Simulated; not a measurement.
Question: Monolayer Ti$_{2}$NO$_{2}$ (M2XT2 MXene (hcp sites)-type, P-3m1 in the vacuum cell, 5 atoms) is relaxed with r²SCAN+D4 (plane waves, PAW). What in-plane lattice and thickness result?

Answer: a = 2.894 Å; 4.77 Å between the outermost nuclei.

Electronic character: metallic. Work function: 6.92 eV. Magnetic order: ferromagnetic. Net moment: 0.11 μB per atom.

The layer was typed in or built on a layer type; whether it exists free-standing was not checked. The r²SCAN+D4 relaxation kept the symmetry of its start; its stability against distortions is not shown here. Spin order of the final state: ferromagnetic, the only order run, not a proven ground state. Other orbital occupations within this spin state were not tried. No Hubbard U is applied. The compound may be a true metal, but semilocal functionals without U, or a wrong spin order, can also close a gap.

Potentials: the later of the program's two PAW sets.
